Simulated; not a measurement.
Co₅H: settings compared

Run with:

```bash
dft run input.yaml --threads 1 --pin off --max-ram 2560MiB --backend cpu --events-out ev --progress --plain --runs-dir out
```

Input:

```yaml
crystal:
  lattice:
    - [4.511129, 0.0, 0.0]
    - [-2.255565, 3.906755, 0.0]
    - [0.0, 0.0, 3.703904]
  atoms:
    - { symbol: H, position: [0.0, 0.0, 0.0] }
    - { symbol: Co, position: [0.5, 0.0, 0.5] }
    - { symbol: Co, position: [0.5, 0.5, 0.5] }
    - { symbol: Co, position: [0.0, 0.5, 0.5] }
    - { symbol: Co, position: [0.3333, 0.6667, 0.0] }
    - { symbol: Co, position: [0.6666, 0.3333, 0.0] }
  symmetry: { tolerance: 0.0003 }
kpoints:
  mp_grid: { grid: [5, 5, 5], shift: [0, 0, 0] }
magnetization:
  spin_polarized: false
scf:
  occupations: { method: fermi_dirac }
hamiltonian:
  pseudopotentials: { kind: paw }
  xc: pbe
total_charge: 1
basis:
  ecutwfc: 420
output:
  forces: true
  stress: true
  eigenvalues: true
  write_density: true
  write_potential: true
  elf: true
  volumetric_format: npy
```

Origin of the cell: a known structure type with other elements, at an estimated volume, so it need not be a known compound.

The smearing width isn't typed, so it takes its default of 0.1 eV.

Output of this run (shortened):

```
SCF iter   1: F=—  HF=-25658.688621 eV  Δρ=2.27e-1  dr2=2.27e1  defer=1
SCF iter   2: F=—  HF=-25665.952741 eV  Δρ=4.25e-1  dr2=6.44e1  defer=1  recentre
SCF iter   3: F=—  HF=-25654.792612 eV  Δρ=2.95e-2  dr2=6.01e-1
SCF iter   4: F=—  HF=-25654.727203 eV  Δρ=1.61e-2  dr2=1.06e-1
SCF iter   5: F=—  HF=-25654.726729 eV  Δρ=1.15e-2  dr2=7.00e-2
[… 3 lines left out …]
SCF iter   9: F=—  HF=-25654.724264 eV  Δρ=1.92e-4  dr2=2.69e-5
SCF iter  10: F=—  HF=-25654.724289 eV  Δρ=7.98e-5  dr2=3.09e-6
SCF iter  11: F=—  HF=-25654.724289 eV  Δρ=6.43e-5  dr2=2.01e-6
SCF iter  12: F=—  HF=-25654.724289 eV  Δρ=1.74e-5  dr2=1.25e-7
SCF iter  13: F=-25654.724289 eV  HF=-25654.724289 eV  Δρ=1.04e-5  dr2=5.10e-8
SCF 1 converged in 13 iterations: F = -25654.724289 eV  dr2 = 5.10e-8
SCF converged after 13 iterations
Free energy (F): -25654.724289 eV
Harris-Foulkes:  -25654.724289 eV  (|F-HF|=4.57e-8)
Internal energy: -25654.196688 eV  (E = F + TS)
E sigma→0 (E₀):  -25654.460489 eV
Entropy (-TS):   -0.527601 eV (-87.934 meV/atom)
Fermi energy:    14.601903 eV
--- Per-component energies (eV) ---
  E_band       = -1557.246311
  E_kinetic    = 2279.994435
  E_local      = -17977.607807  (includes V_loc(G=0)·N_el)
  E_nonlocal   = 2255.817804
  E_hartree    = 7672.341915
  E_xc         = -795.543629
  E_vxc        = -1026.541661  (∫ρ·V_xc dr)
  E_paw        = -7568.294191  (= ΣΔE_a)
  E_vpaw       = -2433.596519  (= ΣTr[D̂ρ^β])
  E_aug_tail   = -0.000264  (compensation charges beyond the density's cutoff)
  E_ewald      = -11520.904953
  E_smearing   = -0.527601  (= −TS)
  E_deformation_potential = 24.142789  (in the stress; not in F)
  Σ components = -25654.724289   (vs F -25654.724289, Δ=0.00e0)
--- Forces (eV/Å), atoms counted from 1 ---
  atom   1  H      0.000000     0.000000     0.000000
  atom   2  Co    -0.000000    -0.000000     0.000000
  atom   3  Co     0.000000     0.000000     0.000000
  atom   4  Co     0.000000     0.000000     0.000000
  atom   5  Co     0.000000    -0.000000     0.000000
  atom   6  Co    -0.000000     0.000000     0.000000
  max |Σ_I F_I| component: 0.0 eV/Å
--- Stress (GPa, compression-positive) ---
       17.991135      -0.000000       0.000000
       -0.000000      17.991135       0.000000
        0.000000       0.000000      47.234611
  P = ⅓ Tr σ = 27.7390 GPa (277.390 kbar)
```

The same input was run again with these changes:

1. `scf.initial_density.chi_scale` default → 0.1; `basis.ecutwfc` 420 → "250 eV"
2. `scf.eigensolver.kind` default → davidson; `basis.precision` default → f64; `hamiltonian.hubbard` default → { sites: [{ species: Co, l: d, u_eff: 2.0 }], double_counting: fll }; `hamiltonian.xc` pbe → lda
3. `hamiltonian.dispersion` default → d3bj
4. `scf.mixing` default → { algorithm: anderson, beta: 1.0, ndim: 1, preconditioner: none }; `scf.max_iter` default → 80

```json
{"run": "base", "end": "converged", "SCF iterations": "13", "P (GPa)": "–", "max force component (eV/Å)": "0.000", "moment (μB)": "–", "ΔE(σ→0) (meV/atom)": "0"}
{"run": "1", "end": "converged", "SCF iterations": "15", "P (GPa)": "–", "max force component (eV/Å)": "0.000", "moment (μB)": "–", "ΔE(σ→0) (meV/atom)": "3583.98"}
{"run": "2", "end": "converged", "SCF iterations": "20", "P (GPa)": "–", "max force component (eV/Å)": "0.000", "moment (μB)": "–", "ΔE(σ→0) (meV/atom)": "–"}
{"run": "3", "end": "converged", "SCF iterations": "13", "P (GPa)": "–", "max force component (eV/Å)": "0.000", "moment (μB)": "–", "ΔE(σ→0) (meV/atom)": "–"}
{"run": "4", "end": "converged", "SCF iterations": "48", "P (GPa)": "–", "max force component (eV/Å)": "0.000", "moment (μB)": "–", "ΔE(σ→0) (meV/atom)": "0.00"}
```

Energies are compared only where functional, datasets, charge and starting cell are the same.

Not properties of the system: run 1 (too coarse or loose: `basis.ecutwfc` = "250 eV").

Caveats of the base run: charged cell with a uniform background, whose pressure depends on convention; no spin polarisation, so a magnetic state may lie lower; the given cell is far from equilibrium, with atoms too close or a volume far off; the k mesh is coarse if the cell is a metal.

Run 1: the cutoff lies below the datasets' advice.

The base run took 2.4 s on 1 thread of AMD EPYC 9R45 96-Core Processor (Zen 5), on a shared host, peak memory 0.4 GiB, from the program's own first density.
